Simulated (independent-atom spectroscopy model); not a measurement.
Ca₇H₁₂Cl₂: neutron scattering length density

Material: Ca₇H₁₂Cl₂, density 2.188 g/cm³ (from a DFT-relaxed cell). Computed from tabulated neutron scattering lengths and cross sections; absorption goes as the wavelength, and magnetic scattering is left out.

Wavelength 6 Å, hydrogen as deuterium at the same cell volume (the density given is that of the natural compound).

| Quantity | Value |
| --- | --- |
| Scattering length density | 4.79 × 10⁻⁶ Å⁻² |
| Critical q | 0.0155 Å⁻¹ |
| Absorption coefficient | 0.847 cm⁻¹ |
| Incoherent coefficient | 0.129 cm⁻¹ |
| N × coherent cross section (no crystal structure) | 0.397 cm⁻¹ |
| 1/e length, absorption and incoherent | 10.3 mm |
| X-ray scattering length density at Cu Kα (rₑNΣf₁, Henke) | 19.3 × 10⁻⁶ Å⁻² |
